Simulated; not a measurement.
### Question
Each is relaxed and computed with plane-wave PAW PBE. Which is the only one with a gap?
(A) BAs, P6_222 (B on 3d, As on 3c)
(B) GaSb, P6_222 (Ga on 3d, Sb on 3c)
(C) GaAs, CsCl type
(D) Si6BAs, I-42m (B on 2a, Si on 8i, Si on 4d, As on 2b)

### Answer
A, BAs, P6_222 (B on 3d, As on 3c). BAs: gap 0.48 eV (indirect); GaAs: metal; Si6BAs: metal; GaSb: metal. Constructed cells (a structure type filled with these elements, in neither database checked): GaAs, CsCl type. Typed or built starts, not in the databases checked: BAs, P6_222 (B on 3d, As on 3c); Si6BAs, I-42m (B on 2a, Si on 8i, Si on 4d, As on 2b); GaSb, P6_222 (Ga on 3d, Sb on 3c). Not the usual ambient phase: BAs, P6_222 (B on 3d, As on 3c); GaAs, CsCl type; GaSb, P6_222 (Ga on 3d, Sb on 3c). All cells were relaxed under the symmetry of their starts (and spin orders); stability against distortions was not tested throughout. Spin–orbit coupling is left out wherever it is not named.

Potentials: the earlier of the program's two PAW sets.
